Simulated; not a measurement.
**KClO₄: do energies and stresses tell the same story?**

Computed with DFT PBEsol, scalar-relativistic, plane waves, PAW.

Cutoff 420 eV; k points 6×6×6 on the computed 6-atom cell (Γ-centred); Gaussian smearing, width 0.02 eV; no spin polarisation.

Relaxed cell: F-43m, a = 7.493 Å, b = 7.493 Å, c = 7.493 Å, α = 90.00°, β = 90.00°, γ = 90.00°, 6 atoms in the primitive cell. Whether it is the stable form of this composition wasn't checked.

Energies at zero smearing and pressures from the stress tensor, at volumes with shape and atoms relaxed:
| V (Å³/atom) | E − E(first) (meV/atom) | P (GPa) |
| --- | --- | --- |
| 15.423 | 0.00 | 3.100 |
| 15.949 | -8.39 | 2.038 |
| 16.475 | -13.62 | 1.200 |
| 17.001 | -16.44 | 0.542 |
| 17.527 | -17.34 | 0.022 |
| 18.052 | -16.74 | -0.381 |
| 18.578 | -14.93 | -0.697 |
| 19.279 | -11.15 | -1.015 |

Q: Check P = −dE/dV between neighbouring volumes, and get the bulk modulus from the pressures alone.

A: With 1 eV/Å³ = 160.2 GPa:
```csv
middle V (Å³/atom),−ΔE/ΔV (GPa),mean P (GPa)
15.686,2.556,2.569
16.212,1.595,1.619
16.738,0.860,0.871
17.264,0.273,0.282
17.789,-0.181,-0.179
18.315,-0.552,-0.539
18.929,-0.864,-0.856
```

The two differ by 0.024 GPa at most. The mean of two end pressures misses the average over a step by about ΔV² P″/12, up to 0.020 GPa here; with that taken off 0.008 GPa remains. Around V = 17.527 Å³/atom, the two neighbours give B = −V ΔP/ΔV = 17.527 × 0.923 / 1.052 = 15.4 GPa, against B0 = 15.2 GPa from the Birch–Murnaghan fit of the energies.

Cost: 9 runs of about 3.5 core-minutes in all, on Arm Neoverse V2 (shared hosts).